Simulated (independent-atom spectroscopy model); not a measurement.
## X-ray reflectivity of TiSi₂ / Nb₂O₅ / AlN / GaN

Calculated: specular X-ray reflectivity by Parratt recursion with Névot-Croce roughness and Henke factors; no beam divergence or background; θ is the grazing angle of incidence, not 2θ. Photon energy 17479.3 eV; layers from the top.

| layer | density (g/cm³) | thickness (nm) | roughness of its top (nm) |
| --- | --- | --- | --- |
| TiSi₂ | 3.61 | 36.3 | 0.23 |
| Nb₂O₅ | 4.38 | 15 | 0.44 |
| AlN | 3.2 | 3.57 | 0.61 |
| GaN | 6.15 | substrate | 0.44 |

| θ (°) | log₁₀ R |
| --- | --- |
| 0.06 | -0.01 |
| 0.07 | -0.01 |
| 0.08 | -0.01 |
| 0.09 | -0.01 |
| 0.1 | -0.01 |
| 0.11 | -0.02 |
| 0.12 | -0.03 |
| 0.13 | -0.91 |
| 0.14 | -0.29 |
| 0.15 | -0.22 |
| 0.16 | -0.79 |
| 0.17 | -0.68 |
| 0.18 | -2.29 |
| 0.19 | -1.21 |
| 0.2 | -1.42 |
| 0.21 | -2.92 |
| 0.22 | -1.51 |
| 0.23 | -1.75 |
| 0.24 | -3.44 |
| 0.25 | -1.77 |
| 0.26 | -1.82 |
| 0.27 | -3.14 |
| 0.28 | -2.31 |
| 0.29 | -2.05 |
| 0.3 | -2.72 |
| 0.31 | -2.93 |
| 0.32 | -2.26 |
| 0.33 | -2.53 |
| 0.34 | -5.05 |
| 0.35 | -2.57 |
| 0.36 | -2.45 |
| 0.37 | -3.14 |
| 0.38 | -3.44 |
| 0.39 | -2.71 |
| 0.4 | -2.92 |
| 0.41 | -4.18 |
| 0.42 | -3.08 |
| 0.43 | -2.92 |
| 0.44 | -3.57 |
| 0.45 | -3.75 |

The reflectivity stays below one half from 0.16° on. Away from its ends the grid shows 10 minima deeper than 0.02 in log₁₀ R, and log₁₀ R is -3.7 at 0.45°. Above the critical angle this step would barely resolve the fastest fringes.
